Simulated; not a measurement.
The relaxed structure here is a generated cell of WC: the first start was made by a random draw of sites in a space group, and the end was not matched to a known phase here, so it may be hypothetical. Known forms of WC include space group No. 187.

A relaxed structure of WC. Method: PBE (plane waves to 420 eV, PAW, scalar-relativistic).

```
CELL_PARAMETERS angstrom
      5.31458     0.00000     0.00000
     -2.65729     4.60256     0.00000
      0.00000     0.00000     2.87729
ATOMIC_POSITIONS crystal
  C  0.50000 0.00000 0.00000
  C  0.00000 0.50000 0.00000
  C  0.50000 0.50000 0.00000
  W  0.33333 0.66667 0.50000
  W  0.66667 0.33333 0.50000
  W  0.00000 0.00000 0.50000
```

Determine the symmetry and give the standard cell with its independent sites.

Space group P6/mmm (No. 191); a = 5.315 Å, b = 5.315 Å, c = 2.877 Å, α = 90.00°, β = 90.00°, γ = 120.00°

| atom | site | symmetry | x | y | z |
|---|---|---|---|---|---|
| C | 3f | mmm | 0.0000 | 0.5000 | 0.0000 |
| W | 2d | -6m2 | 0.3333 | 0.6667 | 0.5000 |
| W | 1b | 6/mmm | 0.0000 | 0.0000 | 0.5000 |

Give the shortest distances between elements (the closest pairs, up to four, under 3.6 Å).

C–W 2.10 Å; C–C 2.66 Å; W–W 2.88 Å.

The volume per atom comes out as 11.73 Å³. The band gap is zero (metallic) and the density of states at the Fermi level is about 0.28 states/eV/atom (0.05 eV Fermi–Dirac broadening, 10×10×16 k-mesh).

No spin polarisation in the result.

The run could not lose the symmetry of its start, so the end can be a saddle point.
